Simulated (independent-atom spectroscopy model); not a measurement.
## Ba₃WCl₂O₅: ion backscattering

Material: Ba₃WCl₂O₅, density 5.101 g/cm³ (from a DFT-relaxed cell). Calculated for a thin film: kinematic factor at the mean atomic weight, Rutherford cross section in the laboratory frame with L'Ecuyer screening, area = atoms × cross section. Energy loss, isotope splitting and nuclear resonances are left out, resolution is ideal, and atoms about as light as the ion give no peak.

Conditions: 3 MeV ⁷Li ions, scattering angle 170°.

```
energy (keV)  assignment  relative intensity  kinematic factor  cross section (b/sr)
         463           O                 2.3            0.1544                0.0552
        1353          Cl                 5.8            0.4510                 0.351
        2449          Ba               100.0            0.8163                  4.06
        2578           W                58.1            0.8594                  7.07
```

Question: How do the shares of the listed intensity compare with the atomic fractions?

Answer: Ba: 60.2 % of the intensity, 27.3 % of the atoms; W: 35.0 % of the intensity, 9.1 % of the atoms; Cl: 3.5 % of the intensity, 18.2 % of the atoms; O: 1.4 % of the intensity, 45.5 % of the atoms. The Rutherford cross section grows roughly as Z².
